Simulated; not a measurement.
LiBH4 and its competing phases

Level of theory: DFT PBE, scalar-relativistic, plane waves, PAW. Settings: cutoff 420 eV, Γ-centred meshes spaced at most about 0.3 Å⁻¹ (2π included), Gaussian smearing. No spin polarisation.

The zero of energy is the elements' standard structures at the same level (H₂ as a molecule); no fitted shifts are applied.

These are static total energies at zero pressure. With hydrogen, zero-point motion can shift formation energies by some tens of meV/atom.

The competitors are the elements and 6 reference phases of this chemical system (from databases or known types: B5H9, BH3, LiB, LiB3, LiBH4, LiH), relaxed at the same level; some compounds that the Crystallography Open Database lists (B3H4, B3H5, LiB5H5, LiB6H6) aren't among them, so the margin is a lower bound.

The candidate was reached from: 4-connected net, bridging atoms on its edges, bridges bent.

```yaml
crystal:
  lattice:
    - [0.00000, 4.03023, 6.31410]
    - [2.09825, 0.00000, 6.31410]
    - [2.09825, 4.03023, 0.00000]
  atoms:
    - { symbol: Li, position: [0.21987, 0.21987, 0.78013] }
    - { symbol: Li, position: [0.46987, 0.46987, 0.03013] }
    - { symbol: B, position: [0.80363, 0.80363, 0.19637] }
    - { symbol: B, position: [0.05363, 0.05363, 0.44637] }
    - { symbol: H, position: [0.73715, 0.75889, 0.47901] }
    - { symbol: H, position: [0.75889, 0.73715, 0.02496] }
    - { symbol: H, position: [0.96969, 0.24815, 0.66106] }
    - { symbol: H, position: [0.24815, 0.96969, 0.12110] }
    - { symbol: H, position: [0.58894, 0.12890, 0.28031] }
    - { symbol: H, position: [0.12890, 0.58894, 0.00185] }
    - { symbol: H, position: [0.77099, 0.22504, 0.51285] }
    - { symbol: H, position: [0.22504, 0.77099, 0.49111] }
```

Question: Where does it stand against these competitors?

Answer: Not the lowest form: another structure of the same formula lies lower. Its formation energy is -0.299 eV/atom. The lowest competing phase at this composition is this:

```json
{"phase": "LiBH4", "space group": "Pnma (No. 62)", "source": "Materials Project", "share of atoms": "1.0000", "ΔE_f (eV/atom)": "-0.338"}
```

The candidate lies 39 meV/atom above this phase. Its margin to the true hull is at least that. The candidate matches no cell in the subsets of the Crystallography Open Database and the Materials Project at hand. Checks: imaginary modes on a 2×2×2 q mesh (to 161i cm⁻¹). So it is a saddle point, neither stable nor metastable.
